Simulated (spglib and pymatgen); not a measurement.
Space group F-43m (No. 216); a = b = c = 5.168 Å, α = β = γ = 90.00°

| atom | site | symmetry | x | y | z |
|---|---|---|---|---|---|
| Be | 4a | -43m | 0.0000 | 0.0000 | 0.0000 |
| Se | 4c | -43m | 0.2500 | 0.2500 | 0.2500 |

Question: Describe the stacking of atomic layers parallel to (111) and the surface mesh of an ideal cut.

Answer: Surface mesh 3.654 Å × 3.654 Å, angle 120.0°, area 11.56 Å². The stacking repeats (up to a lateral shift) every 2.984 Å. Layers (atoms within 0.1 Å grouped), per mesh:

```tsv
layer	height (Å)	atoms	gap to next (Å)
1	0.00	Se	0.75
2	0.75	Be	2.24
```

The structure is the DFT-relaxed one (GGA, GGA+U or r2SCAN) of Materials Project entry mp-1541. By spglib and pymatgen, symprec 0.01 Å.
